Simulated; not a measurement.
Name crystals whose computed values (DFT-PBEsol with PAW potentials) fall in these windows: ε∞ 2.7 to 3.6; gap (eV) 1.9 to 2.7.



```tsv
crystal	ε∞	gap (eV)
K2S, anti-fluorite	3.16	2.35
RbH, rock salt	2.96	2.69
Rb2Te, anti-fluorite	3.52	1.90
Na2O, anti-fluorite	3.24	1.97
```
Others may fit too.

Standing as an ambient phase not checked: RbH, rock salt; Rb2Te, anti-fluorite. All cells were relaxed under the symmetry of their starts (and spin orders); stability against distortions was not tested throughout. Scalar-relativistic: spin–orbit coupling is off unless named, which matters more the heavier the elements.

Potentials: the later of the program's two PAW sets.
